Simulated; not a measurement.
Data:

Sr₃BiN:
```xyz
5
Lattice="5.1712 0.0000 0.0000 0.0000 5.1712 0.0000 0.0000 0.0000 5.1712" Properties=species:S:1:pos:R:3 pbc="T T T"
Sr     2.5856     2.5856     0.0000
Sr     0.0000     2.5856     2.5856
Sr     2.5856     0.0000     2.5856
Bi     0.0000     0.0000     0.0000
N      2.5856     2.5856     2.5856
```

This is the PBEsol-relaxed structure.

### Question
All from DFT-PBEsol with PAW potentials, unless another level is named. Predict the band gap.

### Answer
0.20 eV (direct).

### Question
And the electron effective mass, band 2 of 2 at the edge?

### Answer
0.070 along [100], 0.090 along [110], 0.13 along [111] (mₑ).

### Question
And the gap with spin–orbit coupling?

### Answer
none (metallic).

Space group Pm-3m (anti-perovskite). The workflow started from a Materials Project entry (that database holds measured and hypothetical structures alike); the Crystallography Open Database copy checked does not list it. Its standing as an ambient phase is unchecked. Symmetry was held in the PBEsol relaxation; its stability against distortions is not shown here. Spin–orbit coupling is left out wherever it is not named.

Potentials: the later of the program's two PAW sets.
